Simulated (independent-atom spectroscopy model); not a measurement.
X-ray reflectivity of MgO / WSe₂ / Sc / TiN / SrTiO₃

Calculated: specular X-ray reflectivity by Parratt recursion with Névot-Croce roughness and Henke factors; no beam divergence or background; θ is the grazing angle of incidence, not 2θ. Photon energy 10000 eV; layers from the top.

| layer | density (g/cm³) | thickness (nm) | roughness of its top (nm) |
| --- | --- | --- | --- |
| MgO | 3.51 | 14.5 | 0.24 |
| WSe₂ | 8.04 | 3.66 | 0.51 |
| Sc | 2.72 | 39 | 0.41 |
| TiN | 4.56 | 27.4 | 1 |
| SrTiO₃ | 5.12 | substrate | 0.99 |

(θ (°), log₁₀ R): (0.060, 0.00), (0.070, 0.00), (0.080, 0.00), (0.090, 0.00), (0.100, 0.00), (0.110, 0.00), (0.120, 0.00), (0.130, 0.00), (0.140, -0.01), (0.150, -0.01), (0.160, -0.01), (0.170, -0.01), (0.180, -0.01), (0.190, -0.02), (0.200, -0.05), (0.210, -0.03), (0.220, -0.07), (0.230, -0.32), (0.240, -0.12), (0.250, -0.32), (0.260, -0.75), (0.270, -1.86), (0.280, -1.54), (0.290, -1.62), (0.300, -1.24), (0.310, -1.02), (0.320, -0.93), (0.330, -0.99), (0.340, -1.14), (0.350, -1.13), (0.360, -1.00), (0.370, -0.98), (0.380, -1.08), (0.390, -1.29), (0.400, -1.53), (0.410, -1.79), (0.420, -2.01), (0.430, -2.10), (0.440, -2.14), (0.450, -2.13), (0.460, -2.05), (0.470, -1.99), (0.480, -2.01), (0.490, -2.02), (0.500, -1.96), (0.510, -1.86), (0.520, -1.77), (0.530, -1.72), (0.540, -1.71), (0.550, -1.79), (0.560, -1.95), (0.570, -2.13), (0.580, -2.21), (0.590, -2.23), (0.600, -2.31), (0.610, -2.49), (0.620, -2.77), (0.630, -3.10), (0.640, -3.34), (0.650, -3.35)

The reflectivity stays below one half from 0.25° on. Away from its ends the grid shows 6 minima deeper than 0.02 in log₁₀ R, and log₁₀ R is -3.4 at 0.65°.
